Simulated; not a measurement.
AlAg:
Space group Cmcm (No. 63); a = 2.818 Å, b = 10.462 Å, c = 4.487 Å, α = β = γ = 90.00°

```tsv
atom	site	symmetry	x	y	z
Ag	4c	m2m	0.0000	0.3375	0.2500
Al	4c	m2m	0.0000	0.0773	0.2500
```
(The calculation used a cell of 4 atoms; values per cell refer to that cell.)

Relaxed at zero pressure with DFT-PBEsol with PAW potentials.

The volume is raised by 6 % and shape and atoms relax at that volume. What pressure results, and how do the axes share the change?

-4.3 GPa; a 0.5 %, b 4.0 %, c 1.5 %; the energy rises by 15 meV/atom.

Give the new structure.


Space group Cmcm (No. 63); a = 2.831 Å, b = 10.881 Å, c = 4.553 Å, α = β = γ = 90.00°

```
atom  site  symmetry       x       y       z
----  ----  --------  ------  ------  ------
Ag      4c       m2m  0.0000  0.3459  0.2500
Al      4c       m2m  0.0000  0.0826  0.2500
```

The phase is kept; no other phase was compared at this pressure.

The start of the workflow was typed in or built on a structure type; neither database checked (COD, Materials Project) lists it. Whether it is the stable phase at ambient conditions was not checked. The PBEsol relaxation kept the symmetry of its start; its stability against distortions is not shown here. No spin polarisation was allowed. Axis ratios of metals converge slowly with the k-mesh, so a and c are less sure than the volume.

Potentials: the earlier of the program's two PAW sets. The files were generated under PBE; for other functionals the program regenerates the frozen cores, and for LDA and PBEsol the local potential too.
